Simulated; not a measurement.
**SrCaLaBiO6: gradients before and after relaxing the atoms**

Start: a computed structure from the Materials Project (it need not be an observed phase), atoms as given.

Space group Pc (No. 7); a = 5.9068, b = 6.1288, c = 10.3574 Å, β = 124.69°.

```csv
site,Wyckoff,site symmetry,x,y,z
Sr,2a,1,0.7636,0.7996,0.7517
Ca,2a,1,0.4988,0.7562,0.0003
La,2a,1,0.2326,0.3105,0.7513
Bi,2a,1,0.9986,0.2477,0.0001
O9,2a,1,0.8935,0.9506,0.0630
O10,2a,1,0.1298,0.4677,0.4367
O13,2a,1,0.7676,0.4463,0.0555
O14,2a,1,0.2378,0.9294,0.4388
O17,2a,1,0.3410,0.6961,0.7391
O18,2a,1,0.6367,0.2067,0.7635
```

One atom of each set is listed.

All values are calculated (DFT, PBE, plane waves and PAW, scalar-relativistic, 420 eV cutoff, Γ-centred 5×4×3 k-points, Fermi–Dirac smearing 0.02 eV), not measured.

The largest force at the start is 0.28 eV/Å. Relaxing the ions at fixed cell moves them by 0.068 Å at most (atom 10, O) and 0.035 Å rms. End positions:

Sr (0.7637, 0.7964, 0.7513)
Ca (0.4995, 0.7542, 0.0011)
La (0.2358, 0.3071, 0.7545)
Bi (0.9999, 0.2471, 0.0006)
O9 (0.8928, 0.9515, 0.0658)
O10 (0.1294, 0.4753, 0.4318)
O13 (0.7662, 0.4450, 0.0522)
O14 (0.2350, 0.9354, 0.4403)
O17 (0.3404, 0.6939, 0.7376)
O18 (0.6372, 0.2022, 0.7648)

| site | moved (Å) | first shell before | first shell after | V_zz before (10²¹ V/m²) | η before |
| --- | --- | --- | --- | --- | --- |
| Sr | 0.021 | 8 O at 2.51–3.05 Å | 8 O at 2.50–3.07 Å | -5.83 | 0.22 |
| Ca | 0.014 | 6 O at 2.32–2.37 Å | 6 O at 2.31–2.38 Å | -0.58 | 0.99 |
| La | 0.034 | 8 O at 2.40–3.11 Å | 6 O at 2.40–2.79 Å; also 2 O at 3.01–3.20 Å | -13.71 | 0.52 |
| Bi | 0.007 | 6 O at 2.14–2.16 Å | 6 O at 2.12–2.16 Å | 5.23 | 0.74 |
| O9 | 0.032 | 1 Bi at 2.14 Å, 1 Ca at 2.36 Å, 1 La at 2.44 Å; also 2 Sr at 2.91–3.00 Å | 1 Bi at 2.15 Å, 1 Ca at 2.35 Å, 1 La at 2.43 Å; also 1 Sr at 2.89 Å | 9.36 | 0.20 |
| O10 | 0.068 | 1 Bi at 2.16 Å, 1 Ca at 2.33 Å, 1 Sr at 2.51 Å, 1 La at 2.69 Å; also 1 La at 3.11 Å | 1 Bi at 2.15 Å, 1 Ca at 2.34 Å, 1 Sr at 2.52 Å, 1 La at 2.62 Å; also 1 La at 3.20 Å | 8.60 | 0.39 |
| O13 | 0.032 | 1 Bi at 2.14 Å, 1 Ca at 2.33 Å, 1 Sr at 2.54 Å, 1 La at 2.75 Å; also 1 La at 3.05 Å | 1 Bi at 2.12 Å, 1 Ca at 2.32 Å; also 1 Sr at 2.55 Å, 1 La at 2.79 Å | 8.97 | 0.34 |
| O14 | 0.047 | 1 Bi at 2.14 Å, 1 Ca at 2.32 Å, 1 La at 2.42 Å; also 1 Sr at 2.86 Å | 1 Bi at 2.13 Å, 1 Ca at 2.31 Å, 1 La at 2.43 Å; also 1 Sr at 2.84 Å | 8.84 | 0.15 |
| O17 | 0.019 | 1 Bi at 2.15 Å, 1 Ca at 2.34 Å, 1 La at 2.47 Å, 1 Sr at 2.51 Å | 1 Bi at 2.14 Å, 1 Ca at 2.36 Å, 1 La at 2.48 Å, 1 Sr at 2.50 Å | 8.96 | 0.12 |
| O18 | 0.030 | 1 Bi at 2.16 Å, 1 Ca at 2.37 Å, 1 La at 2.40 Å, 1 Sr at 2.63 Å | 1 Bi at 2.16 Å, 1 Ca at 2.38 Å, 1 La at 2.40 Å, 1 Sr at 2.62 Å | 8.81 | 0.09 |

(1) How do the gradients change?

Results:

(1) 

| site | V_zz after | η after | change of V_zz |
| --- | --- | --- | --- |
| Sr | -5.88 | 0.34 | -0.05 |
| Ca | 0.99 | 0.78 | – |
| La | -13.17 | 0.77 | +0.54 |
| Bi | -5.56 | 0.84 | – |
| O9 | 9.12 | 0.19 | -0.24 |
| O10 | 8.39 | 0.36 | -0.21 |
| O13 | 8.86 | 0.35 | -0.11 |
| O14 | 8.72 | 0.15 | -0.12 |
| O17 | 9.01 | 0.11 | +0.05 |
| O18 | 8.65 | 0.07 | -0.16 |

The largest change of V_zz along a kept axis is on La, from -13.71 to -13.17. In per cent, |V_zz| changes by +1 on Sr, -4 on La, -3 to +1 on O (all sites that start above 0.5, bar those whose gradient vanishes or changes sign or whose main axis turns by over 40°). Where |V_zz| stays above 0.1 and the axes keep their order, η moves most on La, from 0.52 to 0.77. On Bi, Ca the largest principal value lies along another axis in the second run, so the two V_zz can't be compared directly.

Spin–orbit coupling is left out, which by the program's warning shifts gradients at and beside heavy atoms such as Bi by some per cent, and by up to a factor of two.

Run times: of two timed runs behind this (inputs of 20 atoms), the shorter took 1.7 min of wall time and the longer 6.1 min, on 2 threads of Intel Xeon at 2.5 GHz (Skylake/Cascade Lake). Launch command: `dft run input.yaml --threads 2 --pin off --max-ram 5120MiB --backend cpu --events-out ev --progress --plain --runs-dir out`. The hosts were shared with other jobs. The program was a development build.
